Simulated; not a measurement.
This cell of ZrN (rock salt) is off equilibrium:

```
ZrN
1.0
    0.00000     2.29737     2.29737
    2.29737     0.00000     2.29737
    2.29737     2.29737     0.00000
N Zr
1 1
Cartesian
  0.00000   0.00000   0.00000
  2.29737   2.29737   2.43537
```

Computed with PBE (plane waves to 420 eV, PAW, scalar-relativistic). k mesh 14×14×14 (Γ-centred), Fermi-Dirac smearing 0.05 eV. Energies are smeared free energies. Stress and pressure are positive under compression. With partly filled bands, energies and forces of such displacements shift with the k mesh and the smearing. ZrN is run without spin polarisation. ZrN was relaxed with its symmetry unable to fall.

Predict the force on every atom, in eV/Å.


| atom | Fx | Fy | Fz |
|---|---|---|---|
| N1 | 0.000 | 0.000 | 1.413 |
| Zr2 | 0.000 | 0.000 | -1.413 |

Give the stress tensor in GPa and the pressure.


```
    0.3      0.0      0.0
    0.0      0.3      0.0
    0.0      0.0      6.0
```
The pressure, a third of the trace, is 2.2 GPa.

In it atom 2 sits (0.000, 0.000, 0.138) Å away from its relaxed site. What is its energy relative to the relaxed cell?

97 meV/cell.

(For displaced atoms, the force is minus the slope of the energy, and its curvature is a force constant, which sets phonon frequencies.)
